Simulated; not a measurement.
A starting guess for MgO:

```yaml
crystal:
  lattice:
    - [0.00000, 2.11435, 2.11435]
    - [2.11435, 0.00000, 2.11435]
    - [2.11435, 2.11435, 0.00000]
  atoms:
    - { symbol: O, position: [0.00000, 0.00000, 0.00000] }
    - { symbol: Mg, position: [0.50000, 0.50000, 0.50000] }
```

What pressure does the unnamed program at the r²SCAN level (PAW) find here?

-2.8 GPa.

Cell and atoms are relaxed under the start's symmetry. What changes?

The volume shrinks by 1.7 % and the energy changes by -1 meV/atom; space group Fm-3m. Structure at the end of this first relaxation, on a 10×10×10 k-mesh:
```yaml
crystal:
  lattice:
    - [0.00000, 2.10202, 2.10202]
    - [2.10202, 0.00000, 2.10202]
    - [2.10202, 2.10202, 0.00000]
  atoms:
    - { symbol: O, position: [0.00000, 0.00000, 0.00000] }
    - { symbol: Mg, position: [0.50000, 0.50000, 0.50000] }
```

The r²SCAN relaxation kept the symmetry of its start.

Potentials: the later of the program's two PAW sets.
